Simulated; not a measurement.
MgPd5 (space group R32)

```
MgPd5
1.0
    2.38321     1.37595     4.51533
   -2.38321     1.37595     4.51533
    0.00000    -2.75189     4.51533
Mg Pd
1 5
Direct
  0.00000   0.00000   0.00000
  0.50000   0.83136   0.16864
  0.16864   0.50000   0.83136
  0.83136   0.16864   0.50000
  0.33193   0.33193   0.33193
  0.66807   0.66807   0.66807
```

The volume is varied about the relaxed value V₀ at fixed cell shape. The atoms relax within the cell's symmetry.

These are PBEsol (plane waves to 420 eV, PAW, scalar-relativistic) values and carry that method's errors. k mesh 12×12×12 (Γ-centred), Fermi-Dirac smearing 0.05 eV. The energy includes the smearing's −TS. With the shape held, the modulus is that of even scaling; a crystal free to change shape is softer. MgPd5 is run without spin polarisation. MgPd5 was relaxed with its symmetry unable to fall. This structure of MgPd5 comes from the Materials Project and wasn't matched to a measured cell, so whether it has been observed is unchecked. The zero of ΔE is the relaxed starting cell. The last digit holds for this mesh only.

```
V (Å³/atom)  ΔE (meV/atom)
-----------  -------------
13.326                96.0
13.622                58.7
13.918                31.6
14.214                13.4
14.510                 3.2
14.807                 0.0
15.103                 3.0
15.399                11.4
15.695                24.6
15.991                42.1
16.287                63.4
```

### Question
What is the fitted pressure derivative B₀′?

### Answer
5.2.

### Question
What bulk modulus at fixed cell shape B₀ follows from a third-order Birch-Murnaghan fit?

### Answer
167 GPa.

(Under strain, the slope of the energy per volume gives the stress and its curvature an elastic modulus.)
